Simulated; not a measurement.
Li:
```cif
data_Li9
_chemical_formula_sum 'Li9'
_space_group_name_H-M_alt 'R-3m :H'
_space_group_IT_number 166
_space_group_name_Hall '-R 3 2"'
_cell_length_a 3.05578
_cell_length_b 3.05578
_cell_length_c 22.49742
_cell_angle_alpha 90.000
_cell_angle_beta 90.000
_cell_angle_gamma 120.000
loop_
_atom_site_label
_atom_site_type_symbol
_atom_site_symmetry_multiplicity
_atom_site_Wyckoff_symbol
_atom_site_fract_x
_atom_site_fract_y
_atom_site_fract_z
_atom_site_occupancy
Li1 Li 6 c 0.00000 0.00000 0.22224 1
Li2 Li 3 a 0.00000 0.00000 0.00000 1
```
(The calculation used a cell of 3 atoms; values per cell refer to that cell.)

Relaxed with PBEsol.

Q: Decompose the optical modes at the zone centre into irreducible representations, and say which are infrared and Raman allowed.

A: Point group -3m: Γ_opt = A1g + A2u + Eg + Eu. Infrared: A2u, Eu. Raman: A1g, Eg.

Q: Assign frequencies (DFPT, DFT-PBEsol with PAW potentials).

A: Eg 105, Eu 107, A1g 282, A2u 282 cm⁻¹.

The workflow started from a Materials Project entry (that database holds measured and hypothetical structures alike); the Crystallography Open Database files this formula in space group No. 166, but the cells were not matched. It is not the phase usual at ambient conditions (space group No. 229). The cell was relaxed with PBEsol under the symmetry of its start; of distortions, only those at the zone centre were tested. As this level gives no gap, phonon frequencies hold no LO–TO term and depend on the k-mesh and smearing (Fermi–Dirac, 0.1 eV here).

Potentials: the later of the program's two PAW sets.
